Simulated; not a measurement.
Geometry optimisation: input, command and trajectory.

```yaml
crystal:
  lattice:
    - [2.63670192, -4.56690166, 0.0]
    - [2.63670192, 4.56690166, 0.0]
    - [0.0, 0.0, 8.43744614]
  atoms:
    - { symbol: Co, position: [0.3320036005, 0.1647513075, 0.6282960491], spin: 3.0 }
    - { symbol: Co, position: [0.8328643218, 0.1617551581, 0.6212451904], spin: 3.0 }
    - { symbol: Co, position: [0.3325182882, 0.6662589677, 0.6234156779], spin: 3.0 }
    - { symbol: Co, position: [0.8322961382, 0.6587815156, 0.6280586972], spin: 3.0 }
    - { symbol: Co, position: [0.1657065131, 0.334476182, 0.3761139287], spin: 3.0 }
    - { symbol: Co, position: [0.6702549107, 0.8287244309, 0.3785399485], spin: 3.0 }
    - { symbol: Co, position: [0.6648347196, 0.8341746032, 0.8734905222], spin: 3.0 }
    - { symbol: Co, position: [0.1742842003, 0.841276559, 0.3799773208], spin: 3.0 }
    - { symbol: Ir, position: [0.3336363441, 0.1646710864, 0.1288461417] }
    - { symbol: Ir, position: [0.83314161, 0.1682891097, 0.1286158126] }
    - { symbol: Ir, position: [0.3284379105, 0.6594161565, 0.1260096404] }
    - { symbol: Ir, position: [0.8284226386, 0.6610914003, 0.1244130992] }
    - { symbol: Ir, position: [0.666463291, 0.3403851716, 0.370677941] }
    - { symbol: Ir, position: [0.666397826, 0.3296448119, 0.8759754336] }
    - { symbol: Ir, position: [0.1612306815, 0.3267743614, 0.8764317646] }
    - { symbol: Ir, position: [0.1641198171, 0.8239183138, 0.8763903773] }
  symmetry: { detect: false }
basis:
  ecutwfc: 420
kpoints:
  mp_grid: { grid: [3, 3, 2], shift: [0.0, 0.0, 0.5] }
hamiltonian:
  xc: pbe
scf:
  occupations: { method: gaussian, width: 0.1 }
  lower_state_search: "off"
output:
  forces: true
  stress: true
  eigenvalues: true
  populations: true
magnetization:
  spin_polarized: true
relax:
  adjacent_minimum: "off"
  f_tol: 0.04
  max_steps: 50
  cell: { stress_tol: 0.3 }
```

```bash
dft run input.yaml --threads 4 --pin off --max-ram 9216MiB --backend cpu --events-out ev --progress --plain --runs-dir out
```

The calculation used an electronic-structure code, DFT PBE, scalar-relativistic, plane waves, PAW.

Of 6 frames 6 are shown, positions in Å and forces in eV/Å; the SCF threshold varies from step to step. Steps run on the plane waves of an earlier cell, with a Pulay correction in the pressure. The basis is chosen afresh for the last frame, the zero of the energies, and at times for earlier ones too; energy and pressure can step there, also at an unchanged geometry. Where two frames share a geometry here, they differ by under 2 meV/atom and 0.3 GPa.

```xyz
16
Lattice="2.6367 -4.5669 0.0000 2.6367 4.5669 0.0000 0.0000 0.0000 8.4374" Properties=species:S:1:pos:R:3:forces:R:3 pbc="T T T" step=1 free_energy_over_end_meV_per_atom=64.16 pressure_GPa=11.36
Co    1.3098   -0.7638    5.3012   -0.0627    0.0113   -0.6078
Co    2.6225   -3.0649    5.2417   -0.0839   -0.0810   -0.1159
Co    2.6335    1.5242    5.2600    0.0668   -0.2002   -0.3454
Co    3.9315   -0.7924    5.2992    0.2026    0.3212   -0.4691
Co    1.3188    0.7708    3.1734   -0.0323   -0.0207    0.9801
Co    3.9524    0.7237    3.1939    0.1334    0.3486    0.5615
Co    3.9524    0.7734    7.3700   -0.1193   -0.1538   -0.7759
Co    2.6777    3.0461    3.2060   -0.3344   -0.0307    0.6415
Ir    1.3139   -0.7716    1.0871   -0.8964    0.3536    0.2281
Ir    2.6405   -3.0363    1.0852   -1.0494   -1.2181    0.5562
Ir    2.6047    1.5115    1.0632    1.0105   -0.2280    1.1101
Ir    3.9274   -0.7642    1.0497    1.0714    1.1656    0.6170
Ir    2.6548   -1.4892    3.1276   -0.1798   -0.4390    3.3478
Ir    2.6263   -1.5379    7.3910   -0.6310    0.2495   -2.0257
Ir    1.2867    0.7560    7.3948    0.1492   -0.6061   -1.8959
Ir    2.6052    3.0132    7.3945    0.7555    0.5278   -1.8066
16
Lattice="2.7022 -4.6744 0.0007 2.6942 4.6698 -0.0012 -0.0008 -0.0017 8.5069" Properties=species:S:1:pos:R:3:forces:R:3 pbc="T T T" step=2 free_energy_over_end_meV_per_atom=15.88 pressure_GPa=-7.27
Co    1.3371   -0.7817    5.2825   -0.2502    0.1543   -0.0221
Co    2.6835   -3.1478    5.2832   -0.0738   -0.2574    0.0758
Co    2.7002    1.5485    5.2673    0.0713   -0.1195   -0.0706
Co    4.0438   -0.7927    5.3110    0.2818    0.3066   -0.0872
Co    1.3377    0.7795    3.2674    0.0126    0.0421    0.1544
Co    4.0379    0.7480    3.2802    0.0116    0.1300    0.1019
Co    4.0429    0.7780    7.3694   -0.0888   -0.0559   -0.1386
Co    2.7019    3.1136    3.2804   -0.1596   -0.0609    0.0379
Ir    1.3247   -0.7766    1.1341    0.0441   -0.0102   -0.2952
Ir    2.6669   -3.1459    1.1383    0.2205    0.1644   -0.1900
Ir    2.7011    1.5359    1.1212   -0.1639    0.1485   -0.1717
Ir    4.0488   -0.7556    1.1073   -0.0229   -0.2956   -0.1039
Ir    2.6936   -1.5463    3.3461    0.0240   -0.1900   -0.9585
Ir    2.6730   -1.5693    7.3307    0.2054   -0.0543    0.6422
Ir    1.3337    0.7548    7.3360    0.1491    0.2730    0.4952
Ir    2.7058    3.1028    7.3362   -0.2613   -0.1749    0.5301
16
Lattice="2.6843 -4.6401 -0.0010 2.6768 4.6358 -0.0021 -0.0049 -0.0010 8.4424" Properties=species:S:1:pos:R:3:forces:R:3 pbc="T T T" step=3 free_energy_over_end_meV_per_atom=2.91 pressure_GPa=-1.98
Co    1.3165   -0.7737    5.2497   -0.1306    0.0912   -0.1697
Co    2.6619   -3.1293    5.2494   -0.0724   -0.1837   -0.0110
Co    2.6804    1.5343    5.2304    0.0719   -0.0959   -0.1205
Co    4.0200   -0.7770    5.2660    0.1888    0.2391   -0.1241
Co    1.3266    0.7729    3.2419    0.0162    0.0207    0.2131
Co    4.0118    0.7520    3.2462    0.0040    0.0691    0.1567
Co    4.0089    0.7699    7.3123   -0.0622   -0.0273   -0.1835
Co    2.6737    3.0889    3.2480   -0.0958   -0.0395    0.1345
Ir    1.3194   -0.7712    1.1120   -0.0486    0.0203   -0.1260
Ir    2.6580   -3.1188    1.1149    0.0822   -0.0098   -0.1260
Ir    2.6807    1.5281    1.1121   -0.0582    0.0857   -0.0547
Ir    4.0222   -0.7570    1.0926    0.0548   -0.1015   -0.0230
Ir    2.6737   -1.5439    3.2829   -0.0092   -0.0825   -0.2081
Ir    2.6589   -1.5572    7.2946    0.0742   -0.0029    0.2552
Ir    1.3284    0.7576    7.3006    0.0931    0.1116    0.1868
Ir    2.6776    3.0782    7.3006   -0.1082   -0.0947    0.2004
16
Lattice="2.6840 -4.6368 -0.0010 2.6749 4.6316 0.0007 -0.0004 0.0016 8.3763" Properties=species:S:1:pos:R:3:forces:R:3 pbc="T T T" step=4 free_energy_over_end_meV_per_atom=0.35 pressure_GPa=0.14
Co    1.3042   -0.7627    5.1989   -0.0023   -0.0017   -0.0292
Co    2.6587   -3.1459    5.2132   -0.0070    0.0005    0.0075
Co    2.6920    1.5233    5.1832    0.0079   -0.0015   -0.0124
Co    4.0459   -0.7447    5.2127   -0.0051    0.0056    0.0151
Co    1.3249    0.7729    3.2422    0.0185    0.0112   -0.0385
Co    4.0132    0.7609    3.2323   -0.0103    0.0054   -0.0213
Co    4.0003    0.7691    7.2268    0.0125   -0.0088    0.0390
Co    2.6583    3.0824    3.2423    0.0025   -0.0224   -0.0368
Ir    1.3140   -0.7693    1.1009   -0.0121    0.0039    0.0094
Ir    2.6608   -3.1218    1.0903   -0.0161   -0.0345   -0.0174
Ir    2.6794    1.5303    1.1155    0.0155   -0.0099   -0.0156
Ir    4.0251   -0.7593    1.0905    0.0261    0.0317   -0.0170
Ir    2.6719   -1.5530    3.2499   -0.0109    0.0074    0.0261
Ir    2.6675   -1.5495    7.2422    0.0118   -0.0058    0.0155
Ir    1.3439    0.7640    7.2526   -0.0232   -0.0034    0.0382
Ir    2.6765    3.0714    7.2529   -0.0079    0.0224    0.0375
16
Lattice="2.6813 -4.6344 -0.0002 2.6727 4.6295 0.0000 -0.0004 0.0002 8.3943" Properties=species:S:1:pos:R:3:forces:R:3 pbc="T T T" step=5 free_energy_over_end_meV_per_atom=0.26 pressure_GPa=0.00
Co    1.3012   -0.7624    5.2069    0.0014   -0.0010    0.0177
Co    2.6555   -3.1441    5.2255   -0.0028   -0.0001   -0.0011
Co    2.6902    1.5222    5.1953   -0.0008   -0.0003   -0.0022
Co    4.0408   -0.7442    5.2257   -0.0006    0.0010   -0.0032
Co    1.3275    0.7748    3.2447    0.0001   -0.0006    0.0018
Co    4.0080    0.7610    3.2380    0.0014    0.0001   -0.0016
Co    3.9980    0.7668    7.2476   -0.0003    0.0007   -0.0099
Co    2.6557    3.0755    3.2447    0.0012    0.0004    0.0021
Ir    1.3135   -0.7696    1.1051   -0.0048    0.0038   -0.0042
Ir    2.6582   -3.1215    1.0934   -0.0060    0.0007    0.0014
Ir    2.6786    1.5284    1.1128    0.0039   -0.0006    0.0028
Ir    4.0227   -0.7581    1.0936   -0.0054    0.0038    0.0003
Ir    2.6691   -1.5523    3.2581    0.0046   -0.0020   -0.0027
Ir    2.6653   -1.5499    7.2598   -0.0053    0.0023    0.0006
Ir    1.3403    0.7618    7.2701    0.0106    0.0024    0.0000
Ir    2.6735    3.0711    7.2703    0.0028   -0.0105   -0.0019
16
Lattice="2.6813 -4.6344 -0.0002 2.6727 4.6295 0.0000 -0.0004 0.0002 8.3943" Properties=species:S:1:pos:R:3:forces:R:3 pbc="T T T" step=6 free_energy_over_end_meV_per_atom=0.00 pressure_GPa=0.01
Co    1.3012   -0.7624    5.2069    0.0014   -0.0010    0.0176
Co    2.6555   -3.1441    5.2255   -0.0027   -0.0002   -0.0011
Co    2.6902    1.5222    5.1953   -0.0008   -0.0004   -0.0022
Co    4.0408   -0.7442    5.2257   -0.0005    0.0010   -0.0032
Co    1.3275    0.7748    3.2447   -0.0001   -0.0007    0.0020
Co    4.0080    0.7610    3.2380    0.0015    0.0000   -0.0015
Co    3.9980    0.7668    7.2476   -0.0003    0.0007   -0.0101
Co    2.6557    3.0755    3.2447    0.0013    0.0007    0.0022
Ir    1.3135   -0.7696    1.1051   -0.0048    0.0038   -0.0042
Ir    2.6582   -3.1215    1.0934   -0.0061    0.0006    0.0014
Ir    2.6786    1.5284    1.1128    0.0039   -0.0006    0.0029
Ir    4.0227   -0.7581    1.0936   -0.0054    0.0038    0.0004
Ir    2.6691   -1.5523    3.2581    0.0046   -0.0020   -0.0026
Ir    2.6653   -1.5499    7.2598   -0.0053    0.0023    0.0005
Ir    1.3403    0.7618    7.2701    0.0106    0.0024   -0.0001
Ir    2.6735    3.0711    7.2703    0.0028   -0.0105   -0.0020
```

Time: 2.5 min on 4 threads of Intel(R) Xeon(R) Platinum 8488C (Sapphire Rapids) (shared host), peak memory 1.3 GiB.

The k mesh is coarse. Spin-orbit coupling is left out, which matters for the bands of heavy elements.